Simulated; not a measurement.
HfS₂ (CdI2 type)

Space group P-3m1 (No. 164); a = b = 3.630 Å, c = 5.879 Å, α = β = 90.00°, γ = 120.00°

| atom | site | symmetry | x | y | z |
|---|---|---|---|---|---|
| Hf | 1a | -3m. | 0.0000 | 0.0000 | 0.0000 |
| S | 2d | 3m. | 0.3333 | 0.6667 | 0.2446 |

Grid over V/V₀ and (c/a)/(c/a)₀, subscript 0 meaning the relaxed cell; the conventional c axis lies along z; no internal relaxation.

Level of theory: r2SCAN+rVV10 (plane waves to 500 eV, PAW, scalar-relativistic). k mesh 10×10×6 (Γ-centred), Fermi-Dirac smearing 0.05 eV. E stands for the smeared free energy. As the atoms are clamped, bonds stretch with the cell, which overstates energies and stresses. HfS2 is run without spin polarisation. HfS2 was relaxed with its symmetry unable to fall. Spin-orbit coupling is left out, though Hf is heavy. ΔE is measured from the relaxed starting cell.

Give the computed ΔE (eV/atom) at all points of the grid V/V₀ = 0.960, 0.980, 1.000, 1.020, 1.040 by (c/a)/(c/a)₀ = 0.880, 0.940, 1.000, 1.060, 1.120.

ΔE (eV/atom), with V/V₀ across and (c/a)/(c/a)₀ down:

| (c/a)/(c/a)₀ \ V/V₀ | 0.960 | 0.980 | 1.000 | 1.020 | 1.040 |
|---|---|---|---|---|---|
| 0.880 | 0.0613 | 0.0566 | 0.0581 | 0.0651 | 0.0772 |
| 0.940 | 0.0226 | 0.0153 | 0.0143 | 0.0190 | 0.0289 |
| 1.000 | 0.0124 | 0.0030 | 0.0000 | 0.0028 | 0.0109 |
| 1.060 | 0.0296 | 0.0186 | 0.0140 | 0.0153 | 0.0220 |
| 1.120 | 0.0736 | 0.0613 | 0.0555 | 0.0557 | 0.0613 |

(A scan under strain: stresses follow from slopes of the energy per volume, elastic moduli from its curvatures.)
